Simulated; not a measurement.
Consider the following.

CaSi2:
```cif
data_CaSi2
_chemical_formula_sum 'Ca1 Si2'
_space_group_name_H-M_alt 'P-3m1'
_space_group_IT_number 164
_space_group_name_Hall '-P 3 2"'
_cell_length_a 3.89139
_cell_length_b 3.89139
_cell_length_c 4.93946
_cell_angle_alpha 90.000
_cell_angle_beta 90.000
_cell_angle_gamma 120.000
loop_
_atom_site_label
_atom_site_type_symbol
_atom_site_symmetry_multiplicity
_atom_site_Wyckoff_symbol
_atom_site_fract_x
_atom_site_fract_y
_atom_site_fract_z
_atom_site_occupancy
Ca1 Ca 1 a 0.00000 0.00000 0.00000 1
Si1 Si 2 d 0.33333 0.66667 0.41334 1
```

This is the PBE-relaxed structure.

Question: All from DFT-PBE with PAW potentials, unless another level is named. Predict the electronic character.

Answer: metallic (no gap).

Question: What about the formation energy from the elements (no fitted shifts)?

Answer: -0.37 eV/atom.

Question: And the density of states at the Fermi level?

Answer: 0.18 states/eV per atom (mean over ±0.08 eV).

The workflow started from an entry of the Crystallography Open Database (COD). Whether it is the stable phase at ambient conditions was not checked. The PBE relaxation kept the symmetry of its start; its stability against distortions is not shown here. The references are the lowest solids computed at this level, not always the standard phases.

Potentials: the later of the program's two PAW sets.
